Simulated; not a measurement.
Relaxed hypothetical Ga (space group Fmmm):

```
Ga
1.0
    0.00000     2.51581     5.18369
    1.39369     0.00000     5.18369
    1.39369     2.51581     0.00000
Ga
2
Direct
  0.87110   0.87110   0.12890
  0.12890   0.12890   0.87110
```

Two-dimensional scan of atom 1 (Ga, nearest neighbour Ga at 2.673 Å; its periodic images, 2.8 Å or more away, move with it): u runs along (0.707, 0.707, 0.000), v along (0.000, 0.000, 1.000) (Cartesian). Cell and other atoms are fixed.

All values below come from PBE-D3(BJ) (plane waves to 420 eV, PAW, scalar-relativistic). k mesh 16×16×16 (Γ-centred), Fermi-Dirac smearing 0.05 eV. The energy includes the smearing's −TS. With partly filled bands, energies and forces of such displacements shift with the k mesh and the smearing. Fu and Fv are the components of the force on the atom. Ga was placed on the black-P prototype; in this space group it isn't among the measured cells at hand, so it is a hypothetical phase, unless it forms under other conditions. Ga was relaxed with its symmetry unable to fall. The relaxation of Ga began in Cmce and ended in this group. ΔE is measured from the undisplaced structure. Axes are in Å.

ΔE (meV/cell), with u across and v down:

| v \ u | -0.400 | -0.267 | -0.133 | 0.000 | 0.133 | 0.267 | 0.400 |
|---|---|---|---|---|---|---|---|
| -0.400 | 398 | 375 | 360 | 355 | 360 | 375 | 398 |
| -0.267 | 179 | 166 | 158 | 155 | 158 | 166 | 179 |
| -0.133 | 52 | 45 | 40 | 39 | 40 | 45 | 52 |
| 0.000 | 2 | 1 | 0 | 0 | 0 | 1 | 2 |
| 0.133 | 31 | 37 | 41 | 43 | 41 | 37 | 31 |
| 0.267 | 154 | 171 | 182 | 186 | 182 | 171 | 154 |
| 0.400 | 398 | 435 | 459 | 467 | 459 | 435 | 398 |

Fu (eV/Å), with u across and v down:

```tsv
v \ u	-0.400	-0.267	-0.133	0.000	0.133	0.267	0.400
-0.400	0.19	0.15	0.08	0.00	-0.08	-0.15	-0.19
-0.267	0.11	0.08	0.04	0.00	-0.04	-0.08	-0.11
-0.133	0.06	0.04	0.02	0.00	-0.02	-0.04	-0.06
0.000	0.01	0.01	0.00	0.00	0.00	-0.01	-0.01
0.133	-0.05	-0.04	-0.02	0.00	0.02	0.04	0.05
0.267	-0.15	-0.11	-0.06	0.00	0.06	0.11	0.15
0.400	-0.31	-0.23	-0.12	0.00	0.12	0.23	0.31
```

Read from the data:

```
Property                                                                                                                                                           Result
-----------------------------------------------------------------------------  ------------------------------------------------------------------------------------------
Principal force constants in the plane (five-point differences of the forces)                                                                           0.0 and 4.6 eV/Å²
Softest direction at the centre                                                                                                                                   along u
Lowest place on the grid, several points within 1 meV                          u = -0.133 Å, v = 0.000 Å; u = 0.000 Å, v = 0.000 Å; u = 0.133 Å, v = 0.000 Å (0 meV/cell)
Highest place on the grid                                                                                                         u = 0.000 Å, v = 0.400 Å (467 meV/cell)
```

(For displaced atoms, the force is minus the slope of the energy, and its curvature is a force constant, which sets phonon frequencies.)
